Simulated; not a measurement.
Ti2CO2:
```xyz
5
Lattice="3.0140 0.0000 0.0000 -1.5070 2.6102 0.0000 0.0000 0.0000 35.0000" Properties=species:S:1:pos:R:3 pbc="T T F"
O      0.0000     1.7401    15.3012
Ti     1.5070     0.8701    16.1959
C      0.0000     0.0000    17.5000
Ti     0.0000     1.7401    18.8041
O      1.5070     0.8701    19.6988
```
Free-standing layer in the xy plane with vacuum along z and no interaction between images.

Relaxed with r²SCAN+D4. Independent particles, no excitons; A = (ω/c) L ε₂ for a thin sheet at normal incidence, 0.1 eV broadening.

Question: Tabulate the absorbance from plane-wave PAW r²SCAN+D4.

Answer: 

```csv
E (eV),A xx (%)
0.2,0.0
0.4,0.0
0.6,0.0
0.8,1.0
1.0,3.5
1.2,3.5
1.4,3.8
1.6,4.6
1.8,5.8
2.0,10.0
2.2,18.4
2.4,19.6
2.6,12.7
2.8,10.1
3.0,7.7
3.2,6.6
3.4,6.1
3.6,6.3
3.8,6.8
4.0,9.1
4.2,11.1
4.4,13.2
4.6,16.4
4.8,24.9
5.0,13.8
5.2,14.0
5.4,12.4
5.6,20.9
5.8,25.3
6.0,14.0
6.2,14.1
6.4,14.1
6.6,16.6
6.8,27.4
7.0,26.1
7.2,17.2
7.4,19.3
7.6,18.8
7.8,15.6
8.0,11.2
```

Space group P-3m1 (M2XT2 MXene (fcc sites)-type). The layer was typed in or built on a layer type; whether it exists free-standing was not checked. The r²SCAN+D4 relaxation kept the symmetry of its start; its stability against distortions is not shown here. The run is not spin-polarised.

Potentials: the later of the program's two PAW sets.
